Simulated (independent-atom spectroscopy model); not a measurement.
## X-ray reflectivity of Bi₂Se₃ / GaP / GaN

Simulated: specular X-ray reflectivity by Parratt recursion with Névot-Croce roughness and Henke factors; no beam divergence or background; θ is the grazing angle of incidence, not 2θ. Photon energy 8047.8 eV; layers from the top.

| layer | density (g/cm³) | thickness (nm) | roughness of its top (nm) |
| --- | --- | --- | --- |
| Bi₂Se₃ | 6.07 | 8.71 | 0.52 |
| GaP | 3.92 | 6.35 | 0.97 |
| GaN | 6.15 | substrate | 0.83 |

```tsv
θ (°)	log₁₀ R
0.1	-0.02
0.15	-0.04
0.2	-0.06
0.25	-0.10
0.3	-0.22
0.35	-0.67
0.4	-0.80
0.45	-1.21
0.5	-1.91
0.55	-2.62
0.6	-2.32
0.65	-2.28
0.7	-2.50
0.75	-2.85
0.8	-2.98
0.85	-2.88
0.9	-2.87
0.95	-3.04
1	-3.40
1.05	-3.87
1.1	-3.86
1.15	-3.66
1.2	-3.63
1.25	-3.76
1.3	-4.01
1.35	-4.21
1.4	-4.24
1.45	-4.23
1.5	-4.31
1.55	-4.50
1.6	-4.72
1.65	-4.82
1.7	-4.78
1.75	-4.77
1.8	-4.86
1.85	-5.02
1.9	-5.20
1.95	-5.30
2	-5.33
2.05	-5.38
2.1	-5.48
2.15	-5.61
2.2	-5.74
2.25	-5.81
2.3	-5.86
2.35	-5.93
2.4	-6.04
2.45	-6.17
2.5	-6.28
2.55	-6.36
2.6	-6.44
2.65	-6.52
2.7	-6.63
2.75	-6.74
2.8	-6.84
2.85	-6.93
2.9	-7.02
2.95	-7.12
3	-7.22
3.05	-7.33
```

The reflectivity stays below one half from 0.35° on. Away from its ends the grid shows 4 minima deeper than 0.02 in log₁₀ R, and log₁₀ R is -7.3 at 3.05°.
